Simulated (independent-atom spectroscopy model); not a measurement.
# BaSrMgWO₆: calculated X-ray and electron spectroscopy data

Density 6.527 g/cm³ (from a DFT-relaxed cell); formula mass 529 g/mol; mass fractions Ba 26.0 %, Sr 16.6 %, Mg 4.6 %, W 34.8 %, O 18.1 %.

**Photon attenuation.** Computed as the mass-weighted sum of elemental attenuation coefficients from the Elam tables.

| hν (keV) | μ/ρ (cm²/g) | half-value layer (mm) | photo (%) | coherent (%) | incoherent (%) |
| --- | --- | --- | --- | --- | --- |
| 2.94 | 1269 | 0.000837 | 99.5 | 0.5 | 0.0 |
| 17.48 | 58.66 | 0.0181 | 97.4 | 2.5 | 0.2 |
| 20 | 41.32 | 0.0257 | 96.8 | 3.0 | 0.2 |
| 50 | 6.579 | 0.161 | 93.2 | 5.0 | 1.8 |
| 100 | 2.286 | 0.465 | 90.3 | 4.6 | 5.1 |
| 122.1 | 1.386 | 0.766 | 86.5 | 5.3 | 8.1 |
| 200 | 0.4396 | 2.42 | 70.1 | 6.9 | 23.0 |
| 300 | 0.2065 | 5.14 | 49.8 | 6.9 | 43.3 |
| 365 | 0.1549 | 6.86 | 39.7 | 6.4 | 53.9 |

**Photoelectron survey.** Peak areas are calculated for a homogeneous solid (computed cross sections, dipole angular factors, TPP-2M paths, tabulated binding energies of the elements, no chemical shifts). The TPP-2M gap parameter is set to 0, which shortens the paths if the solid is an insulator. Listed are full shells bound by more than 14 eV, with kinetic energy above 150 eV and area above 1 % of the strongest (a doublet is listed only if both partners pass the cuts on binding and kinetic energy, and then whole if its stronger partner passes 1 %); Auger lines and the 2s levels of N, O and F are left out, and shallow levels are bands in real solids.

Conditions: photon energy 1253.6 eV, 54.7° between source and analyser.

```csv
binding energy (eV),assignment,relative intensity
14.8,Ba 5p3/2,2.8
17.0,Ba 5p1/2,1.4
20.1,Sr 4p3/2,3.7
21.6,Sr 4p1/2,1.9
30.3,Ba 5s,1.4
31.4,W 4f7/2,46.6
33.6,W 4f5/2,36.6
36.8,W 5p3/2,5.3
38.9,Sr 4s,2.0
45.3,W 5p1/2,2.3
49.3,Mg 2p,2.9
75.6,W 5s,2.4
88.6,Mg 2s,4.2
89.9,Ba 4d5/2,25.2
92.6,Ba 4d3/2,17.4
134.2,Sr 3d5/2,23.9
136.0,Sr 3d3/2,16.4
178.6,Ba 4p3/2,16.7
192.0,Ba 4p1/2,7.9
243.5,W 4d5/2,56.9
253.5,Ba 4s,6.5
255.9,W 4d3/2,38.6
270.0,Sr 3p3/2,26.6
280.3,Sr 3p1/2,13.5
358.7,Sr 3s,10.1
423.6,W 4p3/2,25.1
490.4,W 4p1/2,9.0
532.0,O 1s,94.4
594.1,W 4s,7.4
780.5,Ba 3d5/2,100.0
795.7,Ba 3d3/2,67.2
```
